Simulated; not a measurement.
MgO in space group P6_3/mmc (No. 194; Mg on 2c, O on 2d) at seven volumes, r²SCAN in a plane-wave PAW code, shape and atoms relaxed at each. One row is withheld.

```
V (Å³/atom)  P (GPa)  gap on the k-mesh (eV)
-----------  -------  ----------------------
10.011         15.69                    4.61
10.341          9.65                    4.43
10.671          4.46                    4.26
11.001          0.01                    4.09
11.332             ?                       ?
11.662         -7.10                    3.79
11.992         -9.92                    3.65
```

Task: Fit the shown pressures and predict the withheld one.

Result: P = (3/2)B₀(x^(7/2) − x^(5/2))[1 + (3/4)(B′ − 4)(x − 1)] with x = (V₀/V)^(2/3). Least squares on the six rows gives V₀ = 11.002 Å³/atom, B₀ = 137 GPa, B′ = 4.07. At V = 11.332, x = 0.9805 and P = -3.81 GPa. The run itself gave -3.81 GPa.

Task: Do the same for the gap.

Result: A parabola in y = ln(V/V₀) gives E_g = 4.09 + (-5.3)y + (2)y² eV; at y = 0.0296 that is 3.94 eV. The run gave 3.94 eV.

The workflow started from a Materials Project entry (that database holds measured and hypothetical structures alike); the Crystallography Open Database copy checked does not list it. It is not the phase usual at ambient conditions (space group No. 225). Symmetry was held in the r²SCAN relaxation; its stability against distortions is not shown here.

Potentials: the later of the program's two PAW sets.
